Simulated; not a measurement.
An unnamed-code run. Input:

Unnamed-code input:
```yaml
crystal:
  lattice:
    - [0.0, 5.5759867587, 5.5759867587]
    - [5.5759867587, 0.0, 5.5759867587]
    - [5.5759867587, 5.5759867587, 0.0]
  atoms:
    - { symbol: Na, position: [0.5, 0.0, 0.0] }
    - { symbol: Na, position: [0.5, 0.0, 0.5] }
    - { symbol: Na, position: [0.0, 0.5, 0.5] }
    - { symbol: Na, position: [0.0, 0.5, 0.0] }
    - { symbol: Na, position: [0.5, 0.5, 0.0] }
    - { symbol: Na, position: [0.0, 0.0, 0.5] }
    - { symbol: Mg, position: [0.0, 0.0, 0.0] }
    - { symbol: Cl, position: [0.25, 0.25, 0.25] }
    - { symbol: Cl, position: [0.75, 0.75, 0.75] }
    - { symbol: Cl, position: [0.7730386018, 0.2269613982, 0.2269613982] }
    - { symbol: Cl, position: [0.2269613982, 0.7730386018, 0.7730386018] }
    - { symbol: Cl, position: [0.2269613982, 0.7730386018, 0.2269613982] }
    - { symbol: Cl, position: [0.7730386018, 0.2269613982, 0.7730386018] }
    - { symbol: Cl, position: [0.2269613982, 0.2269613982, 0.7730386018] }
    - { symbol: Cl, position: [0.7730386018, 0.7730386018, 0.2269613982] }
kpoints:
  mp_grid: { grid: [5, 5, 5] }
  band_path:
    path:
      - [[0.0, 0.0, 0.0], [0.5, 0.0, 0.5], [0.625, 0.25, 0.625]]  # Γ-X-U
      - [[0.375, 0.375, 0.75], [0.0, 0.0, 0.0], [0.5, 0.5, 0.5], [0.5, 0.25, 0.75], [0.5, 0.0, 0.5]]  # K-Γ-L-W-X
      - [VBM, CBM]
    npoints: 10
hamiltonian:
  xc: r2scan
  pseudopotentials: { kind: paw }
scf:
  n_extra_bands: 30
  convergence: { dr2_threshold: 0.0000000001 }
  occupations: { method: fixed }
checkpoint: { write: static.run }
output:
  forces: true
  stress: true
  eigenvalues: true
  cutoff_correction: 700 eV
  dos:
    e_range: [-15.0, 12.0]
    de: 0.05
    nscf_kmesh: { grid: [7, 7, 7] }
    projected: { site_lists: { cell: [Cl, Mg, Na] } }
```

Output (shortened):

```
Pseudopotentials: kind: paw
Pseudopotential: Na, paw, valence charge 9
Pseudopotential: Mg, paw, valence charge 10
Pseudopotential: Cl, paw, valence charge 7
Functional definition: r2SCAN
Crystal: 15 atoms, lattice volume = 346.733 Å³
Basis set: ecut = 500 eV, 8801 PW (Γ), exchange–correlation on 240×240×240 points (64 copies of the dense FFT grid, shifted against one another)
Bands: 90, of which v1, the nominal top of the filled ones, is band 60 counted from 1 (59 counted from 0)
Symmetry: 48 space group operations
Space group: Fm-3m (ITA 225), of the structure as read, at distance tolerance 7.0e-5 Å
k-points: 10 of 125
PAW frozen core: Na, regenerated for the run's functional
PAW frozen core: Mg, regenerated for the run's functional
PAW frozen core: Cl, regenerated for the run's functional
Initial wavefunctions: pseudopotential atomic-orbital guess
Eigensolver: davidson
Functional: x = r2scan, c = r2scan; τ floored in thin density (d = 2e-4 eV/Å³)
SCF iter   1: F=—  HF=-19557.880829 eV  |F-HF|=—  |Δ(HF+E_count)|=         —  Δρ=6.69e-3  dr2=7.55e-2  dr2_τ=1.83e-2  ethr=1.77e-3  ⟨swp⟩=4.7  Hψ=3005  notcnv=0  defer=265
all-band conjugate gradients solve this SCF's bands
preconditioner: auto → Resta (q_TF=auto, 2.286 Å⁻¹)
SCF iter   2: F=—  HF=-19557.974189 eV  |F-HF|=—  |Δ(HF+E_count)|=   9.34e-2  Δρ=2.42e-3  dr2=1.01e-2  dr2_τ=1.52e-3  ethr=6.29e-5  ⟨swp⟩=2.0  Hψ=1671  notcnv=0  defer=276
SCF iter   3: F=—  HF=-19557.974121 eV  |F-HF|=—  |Δ(HF+E_count)|=   6.78e-5  Δρ=7.10e-4  dr2=1.01e-3  dr2_τ=5.91e-5  ethr=8.44e-6  ⟨swp⟩=2.0  Hψ=1208  notcnv=0  defer=280
SCF iter   4: F=—  HF=-19557.974351 eV  |F-HF|=—  |Δ(HF+E_count)|=   2.30e-4  Δρ=5.02e-5  dr2=1.02e-5  dr2_τ=7.61e-7  ethr=8.42e-7  ⟨swp⟩=2.0  Hψ=918  notcnv=0  defer=280
SCF iter   5: F=—  HF=-19557.974637 eV  |F-HF|=—  |Δ(HF+E_count)|=   2.86e-4  Δρ=1.55e-5  dr2=1.15e-6  dr2_τ=1.07e-7  ethr=8.47e-9  ⟨swp⟩=2.0  Hψ=1258  notcnv=0  defer=250
SCF iter   6: F=—  HF=-19557.974637 eV  |F-HF|=—  |Δ(HF+E_count)|=   2.22e-8  Δρ=3.46e-6  dr2=3.27e-8  dr2_τ=2.07e-9  ethr=9.56e-10  ⟨swp⟩=2.0  Hψ=898  notcnv=0  defer=251
SCF iter   7: F=—  HF=-19557.974637 eV  |F-HF|=—  |Δ(HF+E_count)|=   5.34e-8  Δρ=8.14e-7  dr2=2.37e-9  dr2_τ=1.45e-10  ethr=2.72e-11  ⟨swp⟩=2.0  Hψ=978  notcnv=0  defer=250
SCF iter   8: F=—  HF=-19557.974637 eV  |F-HF|=—  |Δ(HF+E_count)|=   2.79e-9  Δρ=2.27e-7  dr2=2.40e-10  dr2_τ=2.70e-11  ethr=1.97e-12  ⟨swp⟩=2.0  Hψ=1158  notcnv=0  defer=250
SCF iter   9: F=-19557.974637 eV  HF=-19557.974637 eV  |F-HF|=3.64e-12  |Δ(HF+E_count)|=  1.38e-10  Δρ=5.21e-8  dr2=1.28e-11  dr2_τ=7.95e-13  ethr=1.00e-12  ⟨swp⟩=16.2  Hψ=6217  notcnv=0
SCF 1 converged in 9 iterations: F = -19557.974637 eV  dr2 = 1.28e-11
NSCF: frozen V_eff on 16 k-points
NSCF: frozen V_eff on 16 k-points
NSCF: frozen V_eff on 16 k-points
NSCF: frozen V_eff on 9 k-points
NSCF: frozen V_eff on 2 k-points
NSCF: frozen V_eff on 8 k-points
NSCF: frozen V_eff on 8 k-points
NSCF: frozen V_eff on 6 k-points
NSCF: frozen V_eff on 2 k-points
NSCF: frozen V_eff on 73 k-points
NSCF: frozen V_eff on 20 k-points
SCF converged after 9 iterations
Free energy (F): -19557.974637 eV
Harris-Foulkes:  -19557.974637 eV  (|F-HF|=3.64e-12)
Internal energy: -19557.974637 eV  (E = F + TS)
E sigma→0 (E₀):  -19557.974637 eV
Estimated correction to a cutoff of 700 eV: -0.008965 eV
Fermi energy:    0.549537 eV
--- Per-component energies (eV) ---
  E_band       = -1965.311284
  E_kinetic    = 2096.287300
  E_local      = -12109.683526  (includes V_loc(G=0)·N_el)
  E_nonlocal   = 1017.418071
  E_hartree    = 4362.084003
  E_xc         = -1087.330729
  E_vxc        = -1458.482643  (∫ρ·V_xc dr)
  E_paw        = -7236.169420  (= ΣΔE_a)
  E_vpaw       = -324.937421  (= ΣTr[D̂ρ^β])
  E_aug_tail   = 0.000249  (compensation charges beyond the density's cutoff)
  E_vtau       = 89.918724  (kinetic-family band-sum trace: ∫τ·v_τ [+ j·A + Jᵃ·Aᵃ] dr)
  E_ewald      = -6599.305519
  E_core_change = -1.275066  (= ΣΔE_core)
  E_smearing   =  0.000000  (= −TS)
  E_closure    = 0.000000  (closes the sum)
  Σ components = -19557.974637   (vs F -19557.974637, Δ=0.00e0)
  [band-id]    e_kinetic+e_local+e_nonlocal+2·e_hartree+e_vxc+e_vpaw+e_augmentation_tail+e_vtau = -1965.311241   (vs E_band -1965.311284, Δ=4.31e-5)
--- Forces (eV/Å), atoms counted from 1 ---
  atom   1  Na     0.00000000     0.00000000     0.00000000
  atom   2  Na     0.00000000     0.00000000     0.00000000
  atom   3  Na     0.00000000     0.00000000     0.00000000
  atom   4  Na     0.00000000     0.00000000     0.00000000
  atom   5  Na     0.00000000     0.00000000     0.00000000
  atom   6  Na     0.00000000     0.00000000     0.00000000
  atom   7  Mg     0.00000000     0.00000000     0.00000000
  atom   8  Cl     0.00000000     0.00000000     0.00000000
  atom   9  Cl     0.00000000     0.00000000     0.00000000
  atom  10  Cl     0.00031971     0.00000000     0.00000000
  atom  11  Cl    -0.00031971     0.00000000     0.00000000
  atom  12  Cl     0.00000000     0.00031971     0.00000000
  atom  13  Cl     0.00000000    -0.00031971     0.00000000
  atom  14  Cl     0.00000000     0.00000000     0.00031971
  atom  15  Cl     0.00000000     0.00000000    -0.00031971
  max |Σ_I F_I| component: 1.10e-18 eV/Å
--- Stress (GPa, compression-positive) ---
        0.004869       0.000000       0.000000
        0.000000       0.004869       0.000000
        0.000000       0.000000       0.004869
  P = ⅓ Tr σ = 0.0049 GPa (0.049 kbar)
  The stress holds the Pulay correction. Without it, at fixed plane waves, as pw.x and ABINIT print it: P = -0.0110 GPa
  The stress includes an estimate of the error left by incomplete SCF convergence (largest component  0.0000 GPa …
--- Band table (eV; the first three rows and the last of 10) ---
  k-point 0: bands = ["-75.4182", "-50.3990", "-50.3985", "-50.3985", "-50.3985", "-50.3982", "-50.3982", "-40.5186", "-40.5186", "-40.5186", "-20.8414", "-20.8312", "-20.8312", "-20.8312", "-20.8246", "-20.8246", "-20.8246", "-20.8181", "-20.8181", "-20.8181", "-20.8098", "-20.8098", "-20.8098", "-20.8096", "-20.8096", "-20.8073", "-20.8073", "-20.8073", "-12.9041", "-12.4616", "-12.4616", "-12.4616", "-12.3554", "-12.3473", "-12.3407", "-12.3407", "-2.0550", "-1.5290", "-1.5290", "-1.5290", "-1.3854", "-1.3854", "-1.3854", "-0.2148", "-0.2148", "-0.2148", "-0.0777", "-0.0777", "-0.0777", "0.1955", "0.1955", "0.1955", "0.2101", "0.2101", "0.3590", "0.3590", "0.3590", "0.5495", "0.5495", "0.5495", "6.6285", "8.3271", "8.5877", "8.6993", "8.6993", "8.6993", "9.0957", "9.0957", "9.3145", "9.3145", "9.3145", "11.8381", "11.8381", "11.8381", "11.9208", "11.9208", "11.9208", "11.9928", "12.3706", "12.3706", "12.4749", "12.4749", "12.4749", "13.0598", "13.0598", "13.0598", "13.2454", "13.2454", "13.2454", "14.7486"]
  k-point 1: bands = ["-75.4182", "-50.3990", "-50.3985", "-50.3985", "-50.3985", "-50.3982", "-50.3982", "-40.5186", "-40.5186", "-40.5186", "-20.8392", "-20.8304", "-20.8300", "-20.8300", "-20.8253", "-20.8233", "-20.8233", "-20.8189", "-20.8189", "-20.8178", "-20.8122", "-20.8105", "-20.8105", "-20.8099", "-20.8099", "-20.8079", "-20.8079", "-20.8076", "-12.8765", "-12.4932", "-12.4607", "-12.4607", "-12.3599", "-12.3433", "-12.3423", "-12.3423", "-1.9919", "-1.4537", "-1.4537", "-1.3985", "-1.3393", "-1.3234", "-1.3234", "-0.2842", "-0.2842", "-0.2775", "-0.1152", "-0.1152", "-0.0571", "0.0613", "0.1382", "0.1382", "0.1883", "0.1883", "0.3342", "0.3371", "0.3371", "0.3466", "0.5382", "0.5382", "6.9566", "8.4724", "8.6339", "8.8851", "8.9563", "8.9563", "9.2920", "9.2920", "9.5632", "9.5632", "9.5751", "11.2600", "11.5331", "11.7249", "11.7249", "12.0026", "12.0121", "12.0121", "12.2300", "12.2300", "12.5625", "12.5625", "12.6934", "12.7305", "12.8426", "12.8426", "12.8682", "12.8682", "12.8979", "14.5612"]
  k-point 2: bands = ["-75.4182", "-50.3989", "-50.3987", "-50.3984", "-50.3984", "-50.3983", "-50.3983", "-40.5186", "-40.5186", "-40.5186", "-20.8342", "-20.8300", "-20.8272", "-20.8272", "-20.8254", "-20.8222", "-20.8222", "-20.8189", "-20.8189", "-20.8178", "-20.8171", "-20.8136", "-20.8136", "-20.8101", "-20.8101", "-20.8086", "-20.8086", "-20.8083", "-12.8185", "-12.5576", "-12.4592", "-12.4592", "-12.3652", "-12.3448", "-12.3448", "-12.3386", "-1.8774", "-1.2825", "-1.2825", "-1.2812", "-1.2152", "-1.2152", "-1.0382", "-0.4918", "-0.4918", "-0.3879", "-0.2873", "-0.1251", "-0.1251", "-0.0169", "0.0080", "0.0080", "0.0292", "0.1318", "0.1318", "0.2872", "0.3809", "0.3809", "0.4899", "0.4899", "7.7011", "8.3468", "8.9391", "9.2669", "9.3794", "9.3794", "9.7470", "9.7470", "10.1577", "10.3249", "10.3249", "10.7122", "11.0147", "11.1768", "11.1768", "11.4674", "11.6910", "11.6910", "11.9998", "11.9998", "12.1794", "12.2250", "12.3276", "12.3276", "12.7160", "12.7160", "13.0399", "13.0399", "13.2968", "14.0131"]
  k-point 9: bands = ["-75.4182", "-50.3988", "-50.3986", "-50.3985", "-50.3984", "-50.3983", "-50.3983", "-40.5186", "-40.5186", "-40.5186", "-20.8304", "-20.8294", "-20.8271", "-20.8247", "-20.8241", "-20.8227", "-20.8213", "-20.8202", "-20.8193", "-20.8187", "-20.8158", "-20.8157", "-20.8131", "-20.8118", "-20.8107", "-20.8104", "-20.8099", "-20.8084", "-12.7803", "-12.5404", "-12.5134", "-12.4800", "-12.3540", "-12.3530", "-12.3397", "-12.3326", "-1.7960", "-1.1814", "-1.1444", "-1.0941", "-1.0936", "-1.0299", "-0.9496", "-0.7076", "-0.5777", "-0.5714", "-0.4444", "-0.3641", "-0.1246", "-0.0716", "-0.0087", "0.0518", "0.0606", "0.1417", "0.1535", "0.2318", "0.3032", "0.3157", "0.3742", "0.4338", "8.3240", "8.9315", "9.0297", "9.1084", "9.6957", "10.0553", "10.1134", "10.2464", "10.2806", "10.4198", "10.5480", "10.6882", "10.7353", "11.0426", "11.0596", "11.1500", "11.2801", "11.4220", "11.4954", "11.6591", "11.8074", "11.9312", "11.9397", "12.4824", "12.6569", "13.0744", "13.1782", "13.2183", "13.3627", "13.4238"]
  band table: 90 of 90 bands, residual norms ≤ 1.0e-3 eV
```

Cost: very roughly 4 core-minutes on shared cores.

The workflow started from a Materials Project entry (that database holds measured and hypothetical structures alike); the Crystallography Open Database copy checked does not list it. Whether it is the stable phase at ambient conditions was not checked. The cell was relaxed with r²SCAN under the symmetry of its start; its stability against distortions is not shown here.

Potentials: the later of the program's two PAW sets.

The unnamed code is a plane-wave DFT program.
